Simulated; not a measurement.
## All-electron DFT: Pa3BTe

Cell: Pa3BTe placed on the sites of the cubic perovskite structure (a generated, not necessarily known, phase), then sheared and rattled, one atom being moved towards a neighbour.

Method: DFT, PBE, all-electron full-potential LAPW, scalar-relativistic, point nucleus (development build). Occupations are Fermi–Dirac at 0.15 eV on a coarse k-mesh, 2×2×2 (shift 0.5, 0.5, 0.5 mesh steps); the results hold for that mesh. In metals such a mesh can move stress, forces and moments by their own size. The run is spin-unpolarised. So it leaves out the moments that atoms of Pa often carry. Open f shells can end in other states.

Extended XYZ with forces in eV/Å (energy in eV, pressure in GPa):

```xyz
5
Lattice="4.7361 0.1491 -0.0519 0.1491 5.0573 -0.0107 -0.0519 -0.0107 4.8934" Properties=species:S:1:pos:R:3:forces:R:3 pbc="T T T" free_energy=-2406501.9737 pressure=0.49
B     0.1283    0.9762    0.8089    1.7590   -0.4134   -0.1373
Pa    2.6147    1.1339    0.7391   -1.3571   -0.2634    0.2136
Pa    0.4467    3.4273    0.8774   -0.5876    0.4539   -0.4246
Pa    0.3670    0.9075    3.2339   -0.6542    0.4641    0.3184
Te    2.5900    3.5485    3.2669    0.8399   -0.2413    0.0299
```

Stress tensor (GPa, compression positive):
```
 8.76 -1.11  0.62
-1.11 -6.95 -0.45
 0.62 -0.45 -0.36
```
